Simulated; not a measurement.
With PBE in a plane-wave PAW code, P in the cubic phase (I4_132; P on 8a) relaxes to a = 6.096 Å. P has 3 nearest neighbours from 2.16 Å (trigonal planar).

Electronic character: metallic (no gap).

The bulk modulus is 34.4 GPa.

The start of the workflow was typed in or built on a structure type; neither database checked (COD, Materials Project) lists it. It is not the phase usual at ambient conditions (space group No. 64). The cell was relaxed with PBE under the symmetry of its start; its stability against distortions is not shown here. The volume moved by 35 % from the start of the relaxation.

Potentials: the earlier of the program's two PAW sets.
